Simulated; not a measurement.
Input:

HgS (cinnabar type, space group P3_221)

```xyz
6
Lattice="4.4667 0.0000 0.0000 -2.2334 3.8683 0.0000 0.0000 0.0000 9.7591" Properties=species:S:1:pos:R:3 pbc="T T T"
Hg     3.4371     0.0000     6.5061
Hg    -1.7185     2.9766     3.2530
Hg     0.5148     0.8917     0.0000
S      1.9951     0.0000     1.6265
S     -0.9975     1.7278     8.1326
S      1.2358     2.1405     4.8795
```

Scan: atom 4 (S, nearest neighbour Hg at 2.373 Å; its periodic images, 4.5 Å or more away, move with it) is displaced towards the nearest neighbour, direction (-0.624, -0.376, 0.685) in Cartesian axes, by s. The other atoms stay.

Computed with PBE (plane waves to 420 eV, PAW, scalar-relativistic). k mesh 7×7×3 (Γ-centred), Fermi-Dirac smearing 0.05 eV. The energy includes the smearing's −TS. HgS was relaxed with its symmetry unable to fall. Spin-orbit coupling is left out, though Hg is heavy. The PAW data are the program's earlier set. The relaxed volume of HgS is well above the measured one; the method has no dispersion term. The zero of ΔE is the undisplaced structure.

The scan covers s from -0.240 to 0.240 Å in 11 points.

Problem. Is this a single well or a double well?

Solution. A single well with its minimum at or next to zero displacement.

Problem. Is the energy the same for displacements of ±0.240 Å, and if not, which side lies higher?

Solution. Not even: the positive side lies higher at ±0.240 Å. With its periodic images moving along, the atom's site symmetry in this cell is 2.

Problem. What is the energy change at s = 0.240 Å?

Solution. 426 meV/cell.

Problem. What force acts on the atom along the line at s = -0.240 Å?

Solution. 1.56 eV/Å.

Problem. What is the force constant k = d²E/ds² of this move at s = 0?

Solution. 10.5 eV/Å².

(A displaced cell: forces are minus the slopes of the energy, force constants its curvatures, and phonons follow from these.)
